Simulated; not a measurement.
BaHI in space group P4/nmm (No. 129; Ba on 2c, H on 2a, I on 2c) under volume change, the unnamed program at the r²SCAN level (PAW), shape and atoms relaxed at each volume.

```
V (Å³/atom)  E − E(relaxed) (meV/atom)  P (GPa)  gap on the k-mesh (eV)
-----------  -------------------------  -------  ----------------------
26.649                               ?        ?                       ?
27.528                             9.5     1.86                    3.02
28.406                             2.2     0.84                    3.11
29.285                             0.0    -0.01                    3.19
30.163                             2.0    -0.69                    3.26
31.042                             7.1    -1.16                    3.32
31.920                               ?        ?                       ?
```

Question: Complete the blanks.

Answer: 
- 31.920, E − E(relaxed) (meV/atom): 14.0
- 31.920, P (GPa): -1.32
- 31.920, gap on the k-mesh (eV): 3.40
- 26.649, E − E(relaxed) (meV/atom): 23.0
- 26.649, P (GPa): 3.08
- 26.649, gap on the k-mesh (eV): 2.93

Question: What does a third-order Birch–Murnaghan fit to the pressures at all seven volumes give for V₀, B₀ and B′?

Answer: V₀ = 29.27 Å³/atom, B₀ = 23.2 GPa, B′ = 7.9. The fit follows the stretched cells poorly, and the pressures next to equilibrium alone give a somewhat higher B₀.

Question: How does the gap respond to pressure near equilibrium?

Answer: dE_g/d ln V ≈ 2.6 eV, so dE_g/dP = −(dE_g/d ln V)/B₀ is roughly -0.1 eV/GPa (for the gap sampled on this mesh), as the rows on either side of equilibrium also show.

The first step of the workflow began from a Materials Project structure, measured or hypothetical; the Crystallography Open Database files this formula in space group No. 129, but the cells were not matched. Its standing as an ambient phase is unchecked. Symmetry was held in the r²SCAN relaxation; of distortions, only those at the zone centre were tested. Scalar-relativistic: spin–orbit coupling is off unless named, which matters more the heavier the elements.

Potentials: the later of the program's two PAW sets.
